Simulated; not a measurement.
Stress against strain in Ir

```xyz
1
Lattice="0.0000 1.9197 1.9197 1.9197 0.0000 1.9197 1.9197 1.9197 0.0000" Properties=species:S:1:pos:R:3 pbc="T T T"
Ir    0.0000    0.0000    0.0000
```

The geometry is COD entry 9008470, unchecked; take it as a test cell.

Spin–orbit coupling is left out, though it moves levels of the heavy atoms by tenths of an eV or more.

Method: DFT, PBEsol, all-electron LAPW, scalar-relativistic.

Sampling and basis: a Γ-centred 15×15×15 k mesh, Fermi–Dirac smearing of 0.05 eV, basis error target 0.5 meV/atom, no spin polarisation.

The strain is applied along the Cartesian axes of the cell as listed (γ is the engineering shear, twice εxy = εyz = εzx). Fractional coordinates are held (clamped ions).

σ is the change of stress from the unstrained cell, whose pressure is -2.83 GPa (positive in compression); in σ tension is positive, so slopes are stress–strain coefficients at that pressure. In a metal the k mesh adds noise.

Only quantities that a quadratic follows smoothly over the whole series are listed; rougher ones are left out.

```tsv
γ	σxy (GPa)
-0.0300	-8.21
-0.0100	-2.74
0.0000	0.00
0.0100	2.79
0.0200	5.62
0.0300	8.45
```

Q: Fit the series and read off the stiffness at zero strain.

A: Least-squares fits y = p0 + p1 x + p2 x² to the rows give σxy (GPa): p1 = 278, p2 = 120. So C44 (clamped ions) = 278 GPa.

Q: One run, at γ = -0.0200, is withheld. Predict its row.

A: The fits give -5.49; the run gave -5.49.

Run times: 7 timed runs behind this took 15 to 22 s of wall time each (median 21 s), on one thread of Intel Xeon 6975P-C (Granite Rapids) or Intel Xeon Platinum 8488C (Sapphire Rapids). Launch command: `dft run input.yaml --threads 1 --pin off --max-ram 3072MiB --backend cpu --events-out ev --progress --plain --runs-dir out`. The hosts were shared, so the times are rough. The program was a development build.
